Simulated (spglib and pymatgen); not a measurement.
```yaml
crystal:
  lattice:
    - [4.04733, 0.00000, 0.00000]
    - [-2.02367, 3.50509, 0.00000]
    - [0.00000, 0.00000, 18.05206]
  atoms:
    - { symbol: In, position: [0.00000, 0.00000, 0.57739] }
    - { symbol: In, position: [0.00000, 0.00000, 0.42261] }
    - { symbol: In, position: [0.33333, 0.66667, 0.92261] }
    - { symbol: In, position: [0.33333, 0.66667, 0.07739] }
    - { symbol: Se, position: [0.66667, 0.33333, 0.85300] }
    - { symbol: Se, position: [0.66667, 0.33333, 0.14700] }
    - { symbol: Se, position: [0.33333, 0.66667, 0.64702] }
    - { symbol: Se, position: [0.33333, 0.66667, 0.35298] }
```

Give the reciprocal lattice vectors (with 2π) and the volume of the Brillouin zone.

rows in 1/Å:
```
1.5524  0.8963  0.0000
0.0000  1.7926  0.0000
0.0000  0.0000  0.3481
```

Zone volume 0.9686 Å⁻³.

Reduce the Γ-centred 6×6×2 Monkhorst–Pack mesh by symmetry and time reversal: how many points are left?

14 of 72.

Give a standard band path and its points in this reciprocal basis.

Several could match; the one computed here: the path of Hinuma et al. (seekpath, lattice type hP2): Γ–M, M–K, K–Γ, Γ–A, A–L, L–H, H–A, L–M, H–K.

```csv
point,k1,k2,k3
Γ,0.0000,0.0000,0.0000
M,0.5000,0.0000,0.0000
K,0.3333,0.3333,0.0000
A,0.0000,0.0000,0.5000
L,0.5000,0.0000,0.5000
H,0.3333,0.3333,0.5000
```

Coordinates from mp-1079260 of the Materials Project (computed, not measured). By spglib and pymatgen, symprec 0.01 Å.
